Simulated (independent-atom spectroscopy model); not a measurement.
**X-ray reflectivity of ZnSe / Si**

Simulated: specular X-ray reflectivity by Parratt recursion with Névot-Croce roughness and Henke factors; no beam divergence or background; θ is the grazing angle of incidence, not 2θ. Photon energy 8047.8 eV; layers from the top.

```
layer  density (g/cm³)  thickness (nm)  roughness of its top (nm)
 ZnSe             4.82            4.94                       0.15
   Si             2.33       substrate                       0.53
```

```
θ (°)  log₁₀ R
  0.1    -0.01
 0.15    -0.02
  0.2    -0.04
 0.25    -0.47
  0.3    -0.79
 0.35    -1.03
  0.4    -1.24
 0.45    -1.45
  0.5    -1.65
 0.55    -1.85
  0.6    -2.05
 0.65    -2.27
  0.7    -2.50
 0.75    -2.75
  0.8    -3.00
 0.85    -3.25
  0.9    -3.46
 0.95    -3.58
    1    -3.61
 1.05    -3.59
  1.1    -3.56
 1.15    -3.54
  1.2    -3.54
 1.25    -3.56
  1.3    -3.60
 1.35    -3.66
  1.4    -3.73
 1.45    -3.82
  1.5    -3.93
 1.55    -4.04
  1.6    -4.17
 1.65    -4.29
  1.7    -4.41
 1.75    -4.51
  1.8    -4.58
 1.85    -4.61
  1.9    -4.63
 1.95    -4.63
    2    -4.62
 2.05    -4.63
  2.1    -4.64
 2.15    -4.66
  2.2    -4.69
 2.25    -4.73
  2.3    -4.79
 2.35    -4.85
  2.4    -4.91
 2.45    -4.98
  2.5    -5.05
 2.55    -5.11
  2.6    -5.16
 2.65    -5.21
  2.7    -5.25
 2.75    -5.28
  2.8    -5.30
 2.85    -5.32
  2.9    -5.34
 2.95    -5.37
    3    -5.39
 3.05    -5.42
```

The reflectivity stays below one half from 0.25° on. Away from its ends the grid shows 1 minimum deeper than 0.02 in log₁₀ R, and log₁₀ R is -5.4 at 3.05°.
